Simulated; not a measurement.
A plane-wave DFT run (scalar-relativistic PAW potentials unless the input names others): input and command.

```yaml
crystal:
  lattice:
    - [-4.7245701264, 1.5748567088, 4.2372364885]
    - [-4.7245701264, 1.5748567088, -4.2372364885]
    - [-3.1497134176, -6.2994268352, 0.0]
  atoms:
    - { symbol: Al, position: [0.7837839781, 0.4932558688, 0.5703121333] }
    - { symbol: Al, position: [0.5086241679, 0.1889434914, 0.4330358028] }
    - { symbol: Al, position: [0.2236392594, 0.9139938044, 0.3246807185] }
    - { symbol: Al, position: [0.9445995446, 0.6277565323, 0.1449947587] }
    - { symbol: Al, position: [0.7035337834, 0.346987743, 1.010505195] }
    - { symbol: Al, position: [0.3554602015, 0.048141813, 0.7917767016] }
    - { symbol: Al, position: [0.0893401505, 0.7712860498, 0.7227985466] }
    - { symbol: Al, position: [0.048141813, 0.3554602015, 0.7917767016] }
    - { symbol: Al, position: [0.7712860498, 0.0893401505, 0.7227985466] }
    - { symbol: Al, position: [0.4932558688, 0.7837839781, 0.5703121333] }
    - { symbol: Al, position: [0.1889434914, 0.5086241679, 0.4330358028] }
    - { symbol: Al, position: [0.9139938044, 0.2236392594, 0.3246807185] }
    - { symbol: Al, position: [0.6277565323, 0.9445995446, 0.1449947587] }
    - { symbol: Al, position: [0.346987743, 0.7035337834, 1.010505195] }
    - { symbol: Zr, position: [0.2877643677, 0.2877643677, 0.0948708695] }
    - { symbol: Ru, position: [0.8548255077, 0.8548255077, 0.4365958362] }
    - { symbol: Ru, position: [0.5642690188, 0.5642690188, 0.2923794585] }
    - { symbol: Ru, position: [0.0073213001, 0.0073213001, 0.0133667497] }
    - { symbol: Ru, position: [0.7165021623, 0.7165021623, 0.8599805242] }
    - { symbol: Ru, position: [0.4271141123, 0.4271141123, 0.7351702772] }
basis:
  ecutwfc: 420
  xc_grid: 2
kpoints:
  mp_grid: { grid: [4, 4, 3], shift: [0.5, 0.5, 0.0] }
hamiltonian:
  xc: pbe
scf:
  occupations: { method: fixed }
  max_iter: 80
output:
  forces: true
  eigenvalues: true
```

```bash
dft run input.yaml --threads 4 --pin off --max-ram 10240MiB --backend cpu --events-out ev --progress --plain --runs-dir out
```

Abridged log:
```
Basis set: ecut = 420 eV, 5715 PW (Γ), exchange–correlation on 90×90×96 points (8 copies of the dense FFT grid, shifted against one another)
Bands: 87, of which v1, the nominal top of the filled ones, is band 67 counted from 1 (66 counted from 0)
Symmetry: 2 space group operations
k-points: 16 of 48 (time reversal used)
SCF iter   1: F=—  HF=-41111.076872 eV  |F-HF|=—  |Δ(HF+E_count)|=         —  Δρ=6.89e-3  dr2=2.34e-1  ethr=1.77e-3  ⟨swp⟩=4.6  Hψ=4577  notcnv=0  defer=283
SCF iter   2: F=—  HF=-41111.059055 eV  |F-HF|=—  |Δ(HF+E_count)|=   1.78e-2  Δρ=5.25e-3  dr2=1.30e-1  ethr=1.75e-4  ⟨swp⟩=2.3  Hψ=1851  notcnv=0  defer=288
SCF iter   3: F=—  HF=-41111.047806 eV  |F-HF|=—  |Δ(HF+E_count)|=   1.12e-2  Δρ=2.44e-3  dr2=2.97e-2  ethr=9.74e-5  ⟨swp⟩=2.0  Hψ=1583  notcnv=0  defer=288
SCF iter   4: F=—  HF=-41111.044110 eV  |F-HF|=—  |Δ(HF+E_count)|=   3.70e-3  Δρ=1.17e-3  dr2=6.49e-3  ethr=2.22e-5  ⟨swp⟩=2.2  Hψ=1535  notcnv=0  defer=288
SCF iter   5: F=—  HF=-41111.043370 eV  |F-HF|=—  |Δ(HF+E_count)|=   7.40e-4  Δρ=5.62e-4  dr2=1.09e-3  ethr=4.84e-6  ⟨swp⟩=2.0  Hψ=1432  notcnv=0  defer=287
SCF iter   6: F=—  HF=-41111.043676 eV  |F-HF|=—  |Δ(HF+E_count)|=   3.06e-4  Δρ=7.99e-4  dr2=2.86e-3  ethr=8.14e-7  ⟨swp⟩=2.0  Hψ=1690  notcnv=0  defer=225  recentre
SCF iter   7: F=—  HF=-41111.043401 eV  |F-HF|=—  |Δ(HF+E_count)|=   2.75e-4  Δρ=5.29e-4  dr2=9.13e-4  ethr=8.14e-7  ⟨swp⟩=2.0  Hψ=1479  notcnv=0  defer=223
SCF iter   8: F=—  HF=-41111.043320 eV  |F-HF|=—  |Δ(HF+E_count)|=   8.18e-5  Δρ=4.10e-4  dr2=7.24e-4  ethr=6.81e-7  ⟨swp⟩=1.0  Hψ=1169  notcnv=0  defer=223
   ...
SCF iter  73: F=—  HF=-41111.043264 eV  |F-HF|=—  |Δ(HF+E_count)|=   9.36e-6  Δρ=4.01e-4  dr2=5.57e-4  ethr=2.55e-7  ⟨swp⟩=1.0  Hψ=1169  notcnv=0  defer=223
SCF iter  74: F=—  HF=-41111.043271 eV  |F-HF|=—  |Δ(HF+E_count)|=   7.21e-6  Δρ=3.27e-4  dr2=3.70e-4  ethr=2.55e-7  ⟨swp⟩=1.0  Hψ=1169  notcnv=0  defer=223
SCF iter  75: F=—  HF=-41111.043264 eV  |F-HF|=—  |Δ(HF+E_count)|=   6.76e-6  Δρ=3.21e-4  dr2=3.56e-4  ethr=2.55e-7  ⟨swp⟩=1.0  Hψ=1169  notcnv=0  defer=223
SCF iter  76: F=—  HF=-41111.043280 eV  |F-HF|=—  |Δ(HF+E_count)|=   1.57e-5  Δρ=4.22e-4  dr2=6.15e-4  ethr=2.55e-7  ⟨swp⟩=1.0  Hψ=1169  notcnv=0  defer=223
SCF iter  77: F=—  HF=-41111.043281 eV  |F-HF|=—  |Δ(HF+E_count)|=   8.46e-7  Δρ=3.46e-4  dr2=4.13e-4  ethr=2.55e-7  ⟨swp⟩=1.0  Hψ=1169  notcnv=0  defer=223
SCF iter  78: F=—  HF=-41111.043309 eV  |F-HF|=—  |Δ(HF+E_count)|=   2.78e-5  Δρ=4.05e-4  dr2=5.70e-4  ethr=2.55e-7  ⟨swp⟩=10.2  Hψ=5658  notcnv=0
SCF iter  79: F=—  HF=-41111.043314 eV  |F-HF|=—  |Δ(HF+E_count)|=   5.07e-6  Δρ=3.40e-4  dr2=4.00e-4  ethr=2.55e-7  ⟨swp⟩=1.0  Hψ=2625  notcnv=0
SCF iter  80: F=—  HF=-41111.043334 eV  |F-HF|=—  |Δ(HF+E_count)|=   2.00e-5  Δρ=3.99e-4  dr2=5.55e-4  ethr=2.55e-7  ⟨swp⟩=2.0  Hψ=3295  notcnv=0
Error: did not converge after 80 iterations: dr2 = 5.55e-4 (threshold 1.00e-7), under the density mixer `msr1`, which `scf.mixing.algorithm: auto` chose by the deck's other keys (type `scf.mixing.algorithm: msr1` to keep it); at k-index 12, counted from 0 in this SCF's own list of k-points, the highest band that the last eigensolve's fill by count filled, 12.575953 eV, and the lowest that it left empty, 12.576020 eV, lay 6.758e-5 eV apart, the closest at any k-point: where those lie closer than the levels still move from one iteration to the next, and no symmetry of the run holds them equal, s ...
```

What is wrong with this input?

The fault is fixed occupations on a metal: they fill the same number of bands at every k-point, while the true filling differs from point to point (scf.occupations: {"method": "gaussian", "width": 0.1} → {"method": "fixed"}, the first being the value of the sound run). Setting it back cures it. The run stopped without converging. A reference run on usual settings, whose relaxation ended at this geometry, converged, and the end of its own relaxation has largest force 0.012 eV/Å, no gap on the mesh.

Time: 23 s on 4 threads of Intel(R) Xeon(R) 6975P-C (Granite Rapids), with other jobs on the host, peak memory 0.99 GiB.